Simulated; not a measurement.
Consider the following.

AlAs:
```xyz
2
Lattice="0.0000 2.8373 2.8373 2.8373 0.0000 2.8373 2.8373 2.8373 0.0000" Properties=species:S:1:pos:R:3 pbc="T T T"
As     4.2559     4.2559     4.2559
Al     0.0000     0.0000     0.0000
```

This is the PBEsol-relaxed structure.

Task: All from PBEsol (plane waves, PAW), unless another level is named. Predict the magnitude of the largest static electronic (clamped-ion) χ(2) component.

Result: 75 pm/V.

Task: Predict the Born charges (a third of the trace).

Result: As -2.16, Al +2.16 e.

Task: Predict the Bader charges.

Result: As -1.96, Al +1.96 e.

Space group F-43m (zinc blende). The cell was relaxed with PBEsol under the symmetry of its start.

Potentials: the later of the program's two PAW sets.
